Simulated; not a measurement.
GePt:
```cif
data_Ge4Pt4
_chemical_formula_sum 'Pt4 Ge4'
_space_group_name_H-M_alt 'P 1'
_space_group_IT_number 1
_cell_length_a 5.73849
_cell_length_b 3.71572
_cell_length_c 6.06532
_cell_angle_alpha 90.000
_cell_angle_beta 90.000
_cell_angle_gamma 90.000
loop_
_space_group_symop_operation_xyz
  'x, y, z'
loop_
_atom_site_label
_atom_site_type_symbol
_atom_site_fract_x
_atom_site_fract_y
_atom_site_fract_z
_atom_site_occupancy
Pt1 Pt 0.00092 0.25000 0.19083 1
Pt2 Pt 0.49908 0.75000 0.69083 1
Pt3 Pt 0.50092 0.25000 0.30917 1
Pt4 Pt 0.99908 0.75000 0.80917 1
Ge1 Ge 0.18456 0.25000 0.58907 1
Ge2 Ge 0.31544 0.75000 0.08907 1
Ge3 Ge 0.68456 0.25000 0.91093 1
Ge4 Ge 0.81544 0.75000 0.41093 1
```

Relaxed with PBEsol.

**Question.** Decompose the optical modes at the zone centre into irreducible representations, and say which are infrared and Raman allowed.

**Answer.** Point group mmm: Γ_opt = 4Ag + 2Au + 2B1g + 3B1u + 4B2g + B2u + 2B3g + 3B3u. Infrared: B1u, B2u, B3u. Raman: Ag, B1g, B2g, B3g.

**Question.** Assign frequencies (DFPT, PBEsol in a plane-wave PAW code).

**Answer.** Au 48, B1g 72, B3u 78, Ag 78, B3g 83, Ag 109, B1u 115, B2g 121, B2g 132, B3u 147, B1u 147, Ag 160, Au 176, B2u 181, B3g 187, B2g 194, B1g 197, Ag 217, B1u 231, B3u 245, B2g 252 cm⁻¹.

Subscripts of B labels follow the axes of the standard setting.

Space group Pnma. Symmetry was held in the PBEsol relaxation. No spin polarisation was allowed. As this level gives no gap, phonon frequencies hold no LO–TO term and depend on the k-mesh and smearing (Fermi–Dirac, 0.1 eV here). Scalar-relativistic: spin–orbit coupling is off unless named, which matters more the heavier the elements.

Potentials: the later of the program's two PAW sets.
